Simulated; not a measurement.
Ba2NF:
```yaml
crystal:
  lattice:
    - [1.99726, 1.15312, 6.63838]
    - [-1.99726, 1.15312, 6.63838]
    - [0.00000, -2.30624, 6.63838]
  atoms:
    - { symbol: Ba, position: [0.75781, 0.75781, 0.75781] }
    - { symbol: Ba, position: [0.24219, 0.24219, 0.24219] }
    - { symbol: N, position: [0.50000, 0.50000, 0.50000] }
    - { symbol: F, position: [0.00000, 0.00000, 0.00000] }
```

Relaxed with r²SCAN. Special points in fractions of this cell's reciprocal vectors: Γ (0.000, 0.000, 0.000); T (0.500, 0.500, 0.500); H2 (0.813, 0.187, 0.500); H0 (0.500, -0.187, 0.187); L (0.500, 0.000, 0.000); S0 (0.343, -0.343, 0.000); S2 (0.657, 0.000, 0.343); F (0.500, 0.000, 0.500).

Q: List the band energies nearest the valence-band maximum at these points for r²SCAN in a plane-wave PAW code.

A: In eV from the valence-band maximum; about four levels below and three above (degenerate sets whole), none deeper than 8.9 eV; points with the same levels are listed once.

| k | below | above |
|---|---|---|
| Γ | -5.61 -5.61 -1.12 -0.48 -0.48 | 2.20 3.70 3.87 3.87 |
| T | -5.60 -5.60 -1.26 -0.55 -0.55 | 3.09 3.14 4.33 |
| H2 | -5.55 -0.36 -0.23 -0.10 | 2.84 3.27 4.33 |
| L | -5.51 -0.74 -0.22 -0.05 | 2.21 3.16 4.35 |
| S0 | -5.55 -0.33 -0.25 -0.08 | 2.85 3.56 3.98 |
| F | -5.59 -0.73 -0.20 0.00 | 1.20 4.00 4.54 |

Space group R-3m. The first step of the workflow began from a Materials Project structure, measured or hypothetical; the Crystallography Open Database copy checked does not list it. Whether it is the stable phase at ambient conditions was not checked. The cell was relaxed with r²SCAN under the symmetry of its start; its stability against distortions is not shown here. Spin–orbit coupling is left out wherever it is not named.

Potentials: the later of the program's two PAW sets.
